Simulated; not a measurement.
Problem. Monolayer VN$_{4}$Si$_{2}$ (MA2Z4 (prismatic core, outer Z over the empty site)-type, P-6m2 in the vacuum cell, 7 atoms) is relaxed with PBE in a plane-wave PAW code. What in-plane lattice and thickness result?

Solution. a = 2.884 Å; 6.88 Å between the outermost nuclei.

Electronic character: metallic. Work function: 5.47 eV. Magnetic order: ferromagnetic. Net moment: 0.14 μB per atom.

The layer was typed in or built on a layer type; whether it exists free-standing was not checked. The cell was relaxed with PBE under the symmetry of its start; its stability against distortions is not shown here. Spin order of the final state: ferromagnetic, chosen from 2 collinear starts compared on coarse meshes (ties went to the first, and starts can fall back to one state), not a proven ground state. No Hubbard U is applied.

Potentials: the later of the program's two PAW sets.
